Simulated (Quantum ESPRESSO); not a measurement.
## Cs2NaScCl6 (changed cell): field gradients at the nuclei

```yaml
crystal:
  lattice:
    - [0.00000, 5.27915, 5.43912]
    - [5.27915, 0.00000, 5.43912]
    - [5.27915, 5.27915, 0.00000]
  atoms:
    - { symbol: Cs, position: [0.75000, 0.75000, 0.75000] }
    - { symbol: Cs, position: [0.25000, 0.25000, 0.25000] }
    - { symbol: Na, position: [0.50000, 0.50000, 0.50000] }
    - { symbol: Sc, position: [0.00000, 0.00000, 0.00000] }
    - { symbol: Cl, position: [0.76326, 0.23674, 0.23674] }
    - { symbol: Cl, position: [0.23674, 0.76326, 0.76326] }
    - { symbol: Cl, position: [0.23674, 0.76326, 0.23674] }
    - { symbol: Cl, position: [0.76326, 0.23674, 0.76326] }
    - { symbol: Cl, position: [0.23183, 0.23183, 0.76817] }
    - { symbol: Cl, position: [0.76817, 0.76817, 0.23183] }
```
The cell was made here from a computed Materials Project entry: strained by +2 % along the cube axis and by -1 % across it, atoms relaxed (PBE without dispersion, pw.x of a modified build of Quantum ESPRESSO, symmetry kept). The parent is Cs2NaScCl6 in Fm-3m; whether this form has been observed was not checked. Stability against distortions was not tested. The run has no spin polarisation.

Principal values are ordered |Vxx| ≤ |Vyy| ≤ |Vzz|, η = (Vxx − Vyy)/Vzz, and C_Q = eQVzz/h is given by its size. Cores are frozen. Against all-electron runs on small test molecules, this scheme's |Vzz| missed by −11 % on Sc, −3 to −9 % on Cl. Na had no test against all-electron runs. Static lattice: thermal averaging is not included.

Quadrupole moments taken as inputs (sizes, barn, from the tables of PySCF and pymatgen): ¹³³Cs 0.00343, ²³Na 0.104, ⁴⁵Sc 0.22, ³⁵Cl 0.0817.

Question: What do the calculations give at each independent site (field gradients by PBE PAW (JTH datasets; density from pw.x of Quantum ESPRESSO, gradients reconstructed from it by a script), 30 Ha, k-mesh 4×4×4 through Γ)?

Answer: 
```json
[
 {"site": "Cs (atoms 1, 2)", "site symmetry": "-4m2", "Vzz (a.u.)": "under 0.02", "η_Q": "–", "∣C_Q∣ (MHz)": "under 0.016 (¹³³Cs)"},
 {"site": "Na (atom 3)", "site symmetry": "4/mmm", "Vzz (a.u.)": "0.038", "η_Q": "0.00", "∣C_Q∣ (MHz)": "0.94 (²³Na)"},
 {"site": "Sc (atom 4)", "site symmetry": "4/mmm", "Vzz (a.u.)": "0.043", "η_Q": "0.00", "∣C_Q∣ (MHz)": "2.24 (⁴⁵Sc)"},
 {"site": "Cl1 (atoms 5, 6, 7, 8)", "site symmetry": "m2m", "Vzz (a.u.)": "0.615", "η_Q": "0.07", "∣C_Q∣ (MHz)": "11.8 (³⁵Cl)"},
 {"site": "Cl2 (atoms 9, 10)", "site symmetry": "4mm", "Vzz (a.u.)": "0.627", "η_Q": "0.00", "∣C_Q∣ (MHz)": "12.0 (³⁵Cl)"}
]
```
